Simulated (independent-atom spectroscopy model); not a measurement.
Calculated thin-foil intensities (RBEB ionisation, xraylib yields and rates) for an ideal detector. Only a fixed set of main lines is modelled (Kα, Kβ; from Sc Lℓ, Lη, Lα, Lβ1-4,6,15, Lγ1-3; from Gd Mα and Mβ, which are rough), and Siegbahn partners within 80 eV are merged at their weighted mean. Lines under 0.5 % are left out. Conditions: 120 keV beam, spectrum up to 20 keV.

Q: Which composition gives this spectrum?

```csv
energy (keV),relative intensity
1.709,100.0
1.766,31.3
2.307,84.8
2.464,5.2
7.173,2.3
8.140,50.2
8.428,0.56
9.213,3.9
9.316,0.55
9.343,20.9
9.488,5.0
9.651,8.8
10.895,3.8
11.251,2.2
```

In this model the signal per atom, relative to the largest, is 1.00 for the peak at 1.709, 0.530 for the peak at 2.307.

A. Ta₆S
B. Ta₅S₈
C. TaS₃
D. Ta₃S₂

A: B. Assignments: 1.709 Ta Mα1,2, 1.766 Ta Mβ, 2.307 S Kα1,2, 2.464 S Kβ1,3, 7.173 Ta Lℓ, 8.140 Ta Lα1,2, 8.428 Ta Lη, 9.213 Ta Lβ4, 9.316 Ta Lβ6, 9.343 Ta Lβ1, 9.488 Ta Lβ3, 9.651 Ta Lβ2,15, 10.895 Ta Lγ1, 11.251 Ta Lγ2,3. Intensity over signal per atom gives Ta 100.0/1.00 ≈ 100, S 84.8/0.530 ≈ 160, in the ratio 5 : 8.
